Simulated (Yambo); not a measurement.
Yambo input for a free-standing BN monolayer (symmetry P-6m2, slab cell 13.0 Å high) (a = 2.5079 Å, b = 2.5079 Å, c = 13.0000 Å, α = 90.00°, β = 90.00°, γ = 120.00°), on PBE (pw.x of Quantum ESPRESSO, ONCV potentials, without SOC) wavefunctions on a 30×30×1 mesh:

```
rim_cut
optics
chi
dipoles
kernel
RandQpts= 1000000
RandGvec= 2 Ry
CUTGeo= "slab z"
FFTGvecs= 30 Ry
Chimod= "HARTREE"
NGsBlkXd= 2 Ry
% QpntsRXd
 1 | 1 |
%
% BndsRnXd
 1 | 16 |
%
GrFnTpXd= "R"
% EnRngeXd
 0.0 | 20.0 | eV
%
% DmRngeXd
 0.2 | 0.2 | eV
%
CGrdSpXd= 50
ETStpsXd= 161
% LongDrXd
 1.0 | 0.0 | 0.0 |
%
```

First lines of the file o-*.alpha_q1_inv_rpa_dyson:

```
Polarizability  ( -<<X>> ) @ Q(1):   1.00000000     0.00000000     0.00000000    [q->0 direction]
#
# Polarizability units: length
#
# [ X ] Hartree size     :  17
# [GEN] GF Energies     : Perdew, Burke & Ernzerhof(X)+Perdew, Burke & Ernzerhof(C)
# [GEN] Green`s Function     : Retarded
#
# [GEN] Gauge     : Length
# [GEN] [r,Vnl] included     : yes
#
#    E[1] [eV]     Im(alpha)     Re(alpha)     Im(alpha_o)     Re(alpha_o)
#
     0.000000     -0.40862E-11     1.858634     -0.83108E-18     1.886179
     0.125000     0.001876     1.859218     0.001929     1.886779
     0.250000     0.003763     1.860971     0.003869     1.888581
     0.375000     0.005671     1.863903     0.005831     1.891597
     0.500000     0.007610     1.868032     0.007826     1.895841
     0.625000     0.009593     1.873379     0.009866     1.901340
     0.750000     0.011632     1.879976     0.011963     1.908124
     0.875000     0.013739     1.887860     0.014131     1.916232
     1.000000     0.015928     1.897078     0.016385     1.925714
     1.125000     0.018216     1.907685     0.018742     1.936626
     1.250000     0.020620     1.919748     0.021218     1.949037
     1.375000     0.023158     1.933343     0.023835     1.963027
     1.500000     0.025855     1.948560     0.026615     1.978689
     1.625000     0.028735     1.965503     0.029586     1.996132
     1.750000     0.031827     1.984294     0.032779     2.015481
     1.875000     0.035167     2.005073     0.036228     2.036883
     2.000000     0.038794     2.028003     0.039978     2.060507
     2.125000     0.042758     2.053274     0.044077     2.086551
     2.250000     0.047117     2.081109     0.048588     2.115247
     2.375000     0.051939     2.111767     0.053583     2.146866
     2.500000     0.057313     2.145555     0.059153     2.181727
     2.625000     0.063342     2.182837     0.065409     2.220211
     2.750000     0.070161     2.224045     0.072490     2.262770
     2.875000     0.077938     2.269703     0.080574     2.309949
     3.000000     0.086888     2.320441     0.089887     2.362411
     3.125000     0.097295     2.377036     0.100729     2.420969
     3.250000     0.109534     2.440449     0.113496     2.486629
     3.375000     0.124116     2.511885     0.128727     2.560662
     3.500000     0.141752     2.592884     0.147176     2.644682
     3.625000     0.163459     2.685438     0.169923     2.740791
     3.750000     0.190747     2.792178     0.198571     2.851764
```
(The file goes on to the top of the energy range; α is in bohr.) Convergence of the RPA response with its 30×30×1 mesh was not tested.

Geometry relaxed with PBE+D3(BJ).
